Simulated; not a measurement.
RaSe (CrB-type structure)

The computed numbers are results of PBEsol, scalar-relativistic (no spin polarisation) in a plane-wave PAW code at 600 eV, Γ-centred 6×6×6 mesh, 0.05 eV Gaussian smearing. The datasets are the program's generated set soft_2.

```yaml
crystal:
  lattice:
    - [2.15105, -6.25487, 0.00000]
    - [2.15105, 6.25487, 0.00000]
    - [0.00000, 0.00000, 5.21406]
  atoms:
    - { symbol: Ra, position: [0.88189, 0.11811, 0.25000] }
    - { symbol: Ra, position: [0.11811, 0.88189, 0.75000] }
    - { symbol: Se, position: [0.61908, 0.38092, 0.25000] }
    - { symbol: Se, position: [0.38092, 0.61908, 0.75000] }
```

This is a trial structure: the heavier alkaline earths' oxides and chalcogenides take the rock-salt structure.

The cell is relaxed to zero pressure at this level.

Path: Γ–Y–C0 | Σ0–Γ–Z–A0 | E0–T–Y | Γ–S–R–Z–T, with Γ = (0.000, 0.000, 0.000), Y = (-0.500, 0.500, 0.000), C0 = (-0.280, 0.720, 0.000), Σ0 = (0.280, 0.280, 0.000), Z = (0.000, 0.000, 0.500), A0 = (0.280, 0.280, 0.500), E0 = (-0.280, 0.720, 0.500), T = (-0.500, 0.500, 0.500), S = (0.000, 0.500, 0.000), R = (0.000, 0.500, 0.500) in reciprocal vectors of the calculation's cell.

Task: Is it a metal or an insulator, and if it has a gap, where are the band edges on this path?

Result: An insulator with a gap of 1.89 eV on the path, the valence band topping between Σ0 and Γ and the conduction band bottoming at Y; the smallest direct gap is 1.98 eV.

Bands as a text map, energy in eV from the Fermi level (dashes), each leg drawn with the same width:
```
  3.71 |  ***** *     * *   *      *** *  *******  ***  * *   **    ****
  3.43 |    **** *     *        *       **   ****   * **   * *  *  *    
  3.14 |*  ****** **** * ***  **               ****  ****   *    **     
  2.86 | **  ** * ******     ****        **** ***   * ***      *********
  2.57 |   **    *      *    *   *      *    *      **   *    *         
  2.29 |   *   *      *     ***               *    *      *  *          
  2.00 |* * *** *      ******     *    *    *  ******      **           
  1.71 | ***            *  * *        *      *     *                    
  1.43 |**     *         ***       ***           **                     
  1.14 |****             ****                 *  **                     
  0.86 |    ***                                **                       
  0.57 |                                                                
  0.29 |                                                                
  0.00 |----------------------------------------------------------------
 -0.29 |                                                                
 -0.57 |                                                                
 -0.86 |               **                                               
 -1.14 |*******      **  *****    *****       ************  *           
 -1.43 |       *  ***   *   ******     **   ***           ** ******     
 -1.71 |******* **     *********  *******************      ***  ********
 -2.00 |** *   **************   **               ********* ** **        
 -2.29 |  * *************    *   *****         **  ***    ** **         
 -2.57 |   ****  *     *     *        *       ***     *****    *        
 -2.86 |       ** ******      ***      *      *     ******      ***     
 -3.14 |         *                      *    *       *  *          **   
 -3.43 |          *****                  * **         **             *  
 -3.71 |                                  **                          **
 -4.00 |                                                                
        Γ    Y     CΣ     Γ    Z    AE    T     YΓ     S    R    Z     T
```

Formal charges Ra²⁺, Se²⁻ balance and leave closed shells on every ion, so a band insulator is expected, and the gap is 1.89 eV.

Cost: 26 s on 4 threads of Intel(R) Xeon(R) 6975P-C (Granite Rapids), on a shared host, peak memory 1.7 GiB.

Semilocal functionals underestimate band gaps, commonly by a third or more. Spin–orbit coupling, which matters for such heavy elements, is left out.
